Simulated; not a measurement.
Property card for Sc2C

Sc$_{2}$C:
Space group R-3m, hexagonal axes (No. 166); a = b = 3.299 Å, c = 16.473 Å, α = β = 90.00°, γ = 120.00°

```tsv
atom	site	symmetry	x	y	z
Sc	6c	3m	0.0000	0.0000	0.2591
C	3a	-3m	0.0000	0.0000	0.0000
```
(The calculation used a cell of 3 atoms; values per cell refer to that cell.)

Space group R-3m (No. 166); conventional cell a = b = 3.299 Å, c = 16.473 Å, α = β = 90.00°, γ = 120.00°.

Method: plane-wave PAW PBEsol. The cell and atoms are relaxed at this level. Other levels are named where they apply.

**Cell and energy**

```
Quantity                                                       Value
-----------------------------------------------------  -------------
Volume per atom                                             17.25 Å³
Density                                                   3.27 g/cm³
Formation energy from the elements (no fitted shifts)  -0.49 eV/atom
```

**Electronic structure**

```
Property                                                                     Value
------------------------------------  --------------------------------------------
Electronic character                                             metallic (no gap)
Density of states at the Fermi level  0.98 states/eV per atom (mean over ±0.08 eV)
```

**Mechanics**

```
Quantity                               Value
----------------------------------  --------
Bulk modulus (Birch–Murnaghan fit)  78.7 GPa
Pressure derivative B′                   5.0
```

**Phonons**

```
Quantity                                       Result
-----------------------------  ----------------------
Highest zone-centre frequency               14.23 THz
Zone-centre stability          no imaginary mode at Γ
```

The start of the workflow was typed in or built on a structure type; neither database checked (COD, Materials Project) lists it. Its standing as an ambient phase is unchecked. The cell was relaxed with PBEsol under the symmetry of its start. No spin polarisation was allowed. As this level gives no gap, phonon frequencies hold no LO–TO term and depend on the k-mesh and smearing (Fermi–Dirac, 0.1 eV here). The references are the lowest solids computed at this level, not always the standard phases.

Potentials: the earlier of the program's two PAW sets. The files were generated under PBE; for other functionals the program regenerates the frozen cores, and for LDA and PBEsol the local potential too.
